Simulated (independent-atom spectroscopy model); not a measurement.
# Sm₄Sb₃: ion backscattering

Material: Sm₄Sb₃, density 7.983 g/cm³ (from a cell in the Crystallography Open Database). Simulated ion backscattering from a thin film (Rutherford cross sections with L'Ecuyer screening, mean atomic weights, no energy loss or resonances); ideal resolution, and atoms about as light as the ion give no peak.

Input settings:

```yaml
task: "rbs"
elements: ["Sm", "Sb"]
counts: [4, 3]
density: 7.983   # g/cm^3
ion: "He"
ion_energy: 2.0   # MeV
scattering_angle: 160   # deg
```

Conditions: 2 MeV ⁴He ions, scattering angle 160°.

| energy (keV) | assignment | relative intensity | kinematic factor | cross section (b/sr) |
| --- | --- | --- | --- | --- |
| 1760 | Sb | 50.9 | 0.8802 | 3.54 |
| 1804 | Sm | 100.0 | 0.9019 | 5.22 |
